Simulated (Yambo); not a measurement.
Quantum ESPRESSO input (PBE, PseudoDojo standard norm-conserving files, scalar-relativistic) whose wavefunctions are converted with p2y:

```
&CONTROL
  calculation = 'nscf'
  pseudo_dir = './pseudo'
  outdir = './out'
/
&SYSTEM
  ibrav = 0
  nat = 4
  ntyp = 1
  ecutwfc = 36.0
  ecutrho = 144.0
  occupations = 'fixed'
  force_symmorphic = .true.
  nbnd = 177
/
&ELECTRONS
  conv_thr = 4e-09
  diago_full_acc = .true.
  diago_thr_init = 1e-08
/
ATOMIC_SPECIES
Si 28.0850 Si.upf
CELL_PARAMETERS angstrom
  3.831319805000   0.000000000000   0.000000000000
 -1.915659903000   3.318020281000   0.000000000000
  0.000000000000   0.000000000000   6.332620000000
ATOMIC_POSITIONS crystal
Si   0.333333333000   0.666666667000   0.063010000000
Si   0.666666667000   0.333333333000   0.936990000000
Si   0.666666667000   0.333333333000   0.563010000000
Si   0.333333333000   0.666666667000   0.436990000000
K_POINTS automatic
3 3 2 0 0 0
```

Yambo's initialisation report on symmetry, reciprocal space, the k grid and the gaps on this mesh:

```
  [02.02] Symmetries
  ==================

  Inversion symmetry    : yes
  Spatial inversion     : yes
  Inversion index       :   7
  K-space Time-reversal : no
  Magnetic symmetries   : no
  Group table correct   : yes
  Symmetries units      :  [cc]

  [02.03] Reciprocal space
  ========================

  nG shells         :   825
  nG charge         :  15891
  nG WFs            :  2665
  nC WFs            :  2002
  G-vecs. in first 80 shells:  [ Number ]
     1    3    9   11   23   35   37   43   55
    67   73   85   97   99  111  123  135  147
   149  161  185  197  209  233  245  251  263
    287   299   301   313   325   337   361   373   379
    391   403   415   427   451   463   465   489   501
    525   537   549   573   585   591   603   615   627
    651   663   687   699   701   713   725   737   749
    761   785   809   833   845   869   881   893   917
    941   953   965   989   991  1003  1015  1039
  ...
  Shell energy in first 80 shells:  [ mHa ]
    0.00000      137.837      502.081      551.347      639.918      1053.43      1240.53      1506.24      1644.08
    1742.61      2008.32      2057.59      2146.16      2205.39      2559.67      2707.47      2746.77      3248.86
    3445.92      3514.57      3652.40      3711.63      3948.00      4065.92      4213.71      4518.73      4656.57
    4755.10      4952.16      4962.12      5070.08      5454.24      5464.21      5719.96      5759.26      6024.97
    6162.81      6468.37      6527.06      6576.32      6664.89      6724.12      6754.00      6960.49      6970.45
    7078.40      7256.08      7265.51      7767.59      7964.65      8033.30      8171.14      8230.36      8260.25
    8476.69      8584.65      8732.44      8762.33      8821.55      9273.83      9323.64      9470.89      9480.85
    9539.54      9677.38      9972.97      10090.9      10238.7      10268.6      10327.8      10543.7      10681.5
    10780.1      10829.9      10987.1      11095.1      11164.8      11272.7      11479.2      11489.2
  ...

  [02.04] K-grid lattice
  ======================

  Compatible Grid is   : 3D
  Base K vectors       :  K_min[ 1 ]  K_min[ 2 ]  K_min[ 3 ]
  K_min[ 1 ] :  0.000000  0.000000 -0.500000 [rlu]
  K_min[ 2 ] :  0.33333      0.13686E-10   0.0000     [rlu]
  K_min[ 3 ] :  0.27204E-16  0.33333       0.0000     [rlu]
  Grid dimensions      :  2  3  3
  K lattice UC volume  :  0.025366 [a.u.]

  IBZ K-points                                      :   6
  BZ  K-points                                      :  18

  K/Q-points units:
  rlu = crystal or reduced units; cc = cartesian coordinates; iku = interal k-units

  K [1]          [rlu]:  0.000000  0.000000  0.000000
         WF components:  1967
  K [2]          [rlu]:  0.000000  0.000000 -0.500000
         WF components:  1930
  K [3]          [rlu]:  0.000000  0.333333  0.000000
         WF components:  1980
  K [4]          [rlu]:  0.000000  0.333333 -0.500000
         WF components:  2002
  K [5]          [rlu]:  0.333333  0.333333  0.000000
         WF components:  2001
  K [6]          [rlu]:  0.333333  0.333333 -0.500000
         WF components:  1962

  [02.05] Energies & Occupations
  ==============================

  [X] === General ===
  [X] Electronic Temperature                        :  0.000000  0.000000 [eV K]
  [X] Bosonic    Temperature                        :  0.000000  0.000000 [eV K]
  [X] Finite Temperature mode                       : no
  [X] El. density                                   :  0.19875E+24 [cm-3]
  [X] Fermi Level                                   :  6.429119 [eV]

  [X] === Gaps and Widths ===
  [X] Conduction Band Min                           :  0.732031 [eV]
  [X] Valence Band Max                              :  0.000000 [eV]
  [X] Filled Bands                                  :   8
  [X] Empty Bands                                   :    9  177
  [X] Direct Gap                                    :  1.022259 [eV]
  [X] Direct Gap localized at k                     :  1
  [X] Indirect Gap                                  :  0.732031 [eV]
  [X] Indirect Gap between kpts                     :  1  3
  [X] Last valence band width                       :  3.330233 [eV]
  [X] 1st conduction band width                     :  1.067165 [eV]
```
The gaps are PBE values on this mesh alone; only operations without fractional translations are kept.

Geometry of the Materials Project entry, not relaxed at this level.
